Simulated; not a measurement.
**Trial structures of BaBe₄: starts and ends**

Level of theory: DFT PBE, scalar-relativistic, plane waves, PAW. All cells share a 420 eV cutoff and Γ-centred k meshes spaced at most about 0.3 Å⁻¹ (about 0.25 or finer for metals, 2π included). No spin polarisation in the final relaxations.

Each guess was relaxed in cell and atoms at zero pressure, within the symmetry of its start. All energies are static (0 K, no zero-point motion). Coordination counts all near atoms (those within 1.25 times the shortest distance at each site; a plus sign parts nearer from farther groups; a slash parts the counts of unlike sites).

| guess | made from | start group | V start (Å³/atom) | end group | V end (Å³/atom) | coordination at the end | gap on mesh (eV) | E over the lowest end (meV/atom) |
| --- | --- | --- | --- | --- | --- | --- | --- | --- |
| 1 | random cell | R-3m | 12.8 | R-3m | 18.5 | Ba 6+6, Be 6 | 0 | 0 |
| 2 | random cell | Fd-3m | 13.3 | Fd-3m | 21.1 | Ba 4, Be 3 | 0 | 1110 |
| 3 | random cell | R-3c | 14.9 | Pm-3m | 16.3 | Ba 12+8, Be 2/6 | 0 | 431 |
| 4 | BaGa4 type | I4/mmm | 13.3 | I4/mmm | 17.7 | Ba 18+4, Be 4 | 0 | 217 |
| 5 | random cell | P6/mmm | 16.0 | ? | ? | ? | ? | ? |

Guess 5 as it starts:

```
Ba Be
1.0
     5.06358    0.00000    0.00000
    -2.53179    4.38519    0.00000
     0.00000    0.00000    3.59299
Ba Be
1 4
Direct
  0.00000 0.00000 0.50000
  0.33333 0.66667 0.27615
  0.66667 0.33333 0.27615
  0.66667 0.33333 0.72385
  0.33333 0.66667 0.72385
```

Task: Predict the end of this guess and its energy over the lowest end.

Result: It ends in space group P6/mmm (No. 191), with a = 4.931 Å, c = 4.200 Å, 17.7 Å³/atom and no gap. It lies 0.57 eV/atom over the lowest end, above guess 3 and below guess 2. Counting all near atoms, this end has Ba 12, Be 2 and the lowest (guess 1) has Ba 6+6, Be 6.

Space group P6/mmm (No. 191). a = 4.931 Å, b = 4.931 Å, c = 4.200 Å, α = 90.00°, β = 90.00°, γ = 120.00°
| atom | site | symmetry | x | y | z |
| --- | --- | --- | --- | --- | --- |
| Ba | 1b | 6/mmm | 0.0000 | 0.0000 | 0.5000 |
| Be | 4h | 3m. | 0.3333 | 0.6667 | 0.2442 |

Formation energies are uncorrected and refer to the elements' standard structures at the same level.

Task: Is the lowest end bound against the elements?

Result: No: its formation energy is +0.19 eV/atom. The separate elements lie lower, so it is unstable against them.

Cells relaxed within their symmetry can be saddle points. A lower structure may well exist outside this small set. Some candidate types were left out of the draw beforehand, so a known form may be missing.

Cost: 5 of the runs behind this (PBE cell relaxation; inputs of 5 to 10 atoms) took 20 s to 2.3 min of wall time each (median 52 s), on one thread of Intel Xeon Platinum 8175M (Skylake/Cascade Lake). Launch command: `dft run input.yaml --threads 1 --pin off --max-ram 2560MiB --backend cpu --events-out ev --progress --plain --runs-dir out`. The hosts were shared, and the program was a development build.
